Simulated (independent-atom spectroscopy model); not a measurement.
Model calculation of the refractive index n = 1 − δ + i β from Henke atomic scattering factors, independent atoms; the tables cover 30 eV to 30 keV.

The intended calculation: TaN, density 15.022 g/cm³, photon energy 12398.4 eV.

**Question.** This was typed. What does the program do?

```yaml
formula: TaN
density: -15.022   # g/cm3
photon_energy: 12398.4   # eV
```

**Answer.** It refuses the input: density must be positive. The density has a minus sign. The sound input gives δ = 1.579e-05 and β = 2.314e-06.
